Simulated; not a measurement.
# RuS2: gradients before and after relaxing the atoms

Start: a COD entry.

Space group Pa-3 (No. 205); a = 5.6106 Å.

```csv
site,Wyckoff,site symmetry,x,y,z
Ru,4a,.-3.,0.0000,0.0000,0.0000
S,8c,.3.,0.3883,0.3883,0.3883
```

One atom of each set is listed.

Method: Kohn–Sham DFT, PBE, plane waves and PAW, scalar-relativistic, collinear spin, 420 eV cutoff, Γ-centred 5×5×5 k-points, Fermi–Dirac smearing 0.02 eV. Start moments as typed (μB): 2 on each Ru, none on the rest.

The largest force at the start is 0.26 eV/Å. Relaxing the ions at fixed cell moves them by 0.015 Å at most (atom 9, S) and 0.012 Å rms. End positions:

Ru (0.0000, 0.0000, 0.0000)
S (0.3868, 0.3868, 0.3868)

```tsv
site	moved (Å)	first shell before	first shell after	V_zz before (10²¹ V/m²)	η before
Ru	0.000	6 S at 2.35 Å	6 S at 2.35 Å	-4.65	0.00
S	0.015	1 S at 2.17 Å, 3 Ru at 2.35 Å	1 S at 2.20 Å, 3 Ru at 2.35 Å	14.63	0.00
```

Problem. What are V_zz and η after the relaxation?

Solution. 

```csv
site,V_zz after,η after,change of V_zz
Ru,-4.89,0.00,-0.24
S,14.43,0.00,-0.20
```

The largest change of V_zz is on Ru, from -4.65 to -4.89. In per cent, |V_zz| changes by +5 on Ru, -1 on S (all sites that start above 0.5).

Without spin–orbit coupling (the program notes it for Ru) the gradients can shift by some per cent, and by up to a factor of two, as the program warns. With these PAW files V_zz is typically within 2 to 3 % of all-electron values, but misses above 10 % occur on Ru. The start moments die out, and the run ends without spin.

Time and hardware: of two timed runs behind this (inputs of 12 atoms), the shorter needed 68 s of wall time and the longer 2.2 min, on one thread of Arm Neoverse N1. Launch command: `dft run input.yaml --threads 1 --pin off --max-ram 3072MiB --backend cpu --events-out ev --progress --plain --runs-dir out`. The hosts were shared with other jobs. The program was a development build.
